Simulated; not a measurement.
**Question.** NbO in space group Pm-3m (No. 221; Nb on 3c, O on 3d) is relaxed with DFT-r²SCAN with PAW potentials. What lattice parameters of the conventional cell result?

**Answer.** a = 4.217 Å.

**Question.** Is it a metal or does it have a gap at this level?

**Answer.** No gap at this level.

The first step of the workflow began from a Materials Project structure, measured or hypothetical; the Crystallography Open Database files this formula in space group No. 221, but the cells were not matched. Its standing as an ambient phase is unchecked. Symmetry was held in the r²SCAN relaxation; whether a distortion lowers the energy is not shown. No spin polarisation was allowed. With an odd number of electrons in the cell and no spin polarisation, the count alone makes it a metal. Spin–orbit coupling is left out wherever it is not named.

Potentials: the earlier of the program's two PAW sets.
